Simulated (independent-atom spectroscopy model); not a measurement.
# X-ray reflectivity of Nb₂O₅ / Co / GaAs

Simulated: specular X-ray reflectivity by Parratt recursion with Névot-Croce roughness and Henke factors; no beam divergence or background; θ is the grazing angle of incidence, not 2θ. Photon energy 8047.8 eV; layers from the top.

```
layer  density (g/cm³)  thickness (nm)  roughness of its top (nm)
Nb₂O₅              4.6            11.1                       0.86
   Co             8.28            1.65                       0.55
 GaAs             5.32       substrate                       0.55
```

(θ (°), log₁₀ R): (0.100, -0.01), (0.150, -0.02), (0.200, -0.03), (0.250, -0.06), (0.300, -0.15), (0.350, -0.92), (0.400, -1.97), (0.450, -2.09), (0.500, -1.78), (0.550, -1.79), (0.600, -2.01), (0.650, -2.45), (0.700, -3.41), (0.750, -3.70), (0.800, -2.93), (0.850, -2.73), (0.900, -2.76), (0.950, -2.96), (1.000, -3.35), (1.050, -3.93), (1.100, -4.04), (1.150, -3.69), (1.200, -3.54), (1.250, -3.56), (1.300, -3.72), (1.350, -4.01), (1.400, -4.38), (1.450, -4.56), (1.500, -4.45), (1.550, -4.36), (1.600, -4.38), (1.650, -4.51), (1.700, -4.74), (1.750, -5.03), (1.800, -5.25), (1.850, -5.28), (1.900, -5.27), (1.950, -5.31), (2.000, -5.43), (2.050, -5.64)

The reflectivity stays below one half from 0.35° on. Away from its ends the grid shows 4 minima deeper than 0.02 in log₁₀ R, and log₁₀ R is -5.6 at 2.05°.
